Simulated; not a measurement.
hypothetical Pd (diamond)

```xyz
2
Lattice="0.0000 2.8426 2.8426 2.8426 0.0000 2.8426 2.8426 2.8426 0.0000" Properties=species:S:1:pos:R:3 pbc="T T T"
Pd     4.2639     4.2639     4.2639
Pd     2.8426     2.8426     2.8426
```

All values below come from PBEsol (plane waves to 420 eV, PAW, scalar-relativistic). DFPT wavenumbers on a 14×14×14 k mesh, in cm⁻¹ and rounded to 5; i marks imaginary ones, q is in fractions of the reciprocal vectors of the cell shown, and the three acoustic modes at Γ are left out. The program warned that its band solver left a few bands short of their tolerance. Pd is run without spin polarisation. Pd was placed on the diamond prototype; in this space group it isn't among the measured cells at hand, so it is a hypothetical phase, unless it forms under other conditions; the measured ambient cells at hand have space group No. 225. Pd was relaxed with its symmetry unable to fall.

**Question.** Does any mode at Γ, L = (0.5, 0.0, 0.0), X = (0.5, 0.5, 0.0) come out imaginary?

**Answer.** Unstable at this level: the lowest mode is 65i cm⁻¹ at X = (0.5, 0.5, 0.0).

**Question.** Predict the phonon wavenumbers at Γ, L = (0.5, 0.0, 0.0), X = (0.5, 0.5, 0.0).

**Answer.** 
| q | wavenumbers (cm⁻¹) |
|---|---|
| Γ | 200 (×3) |
| L = (0.5, 0.0, 0.0) | 55i (×2), 80, 185, 200 (×2) |
| X = (0.5, 0.5, 0.0) | 65i (×2), 140 (×2), 210 (×2) |
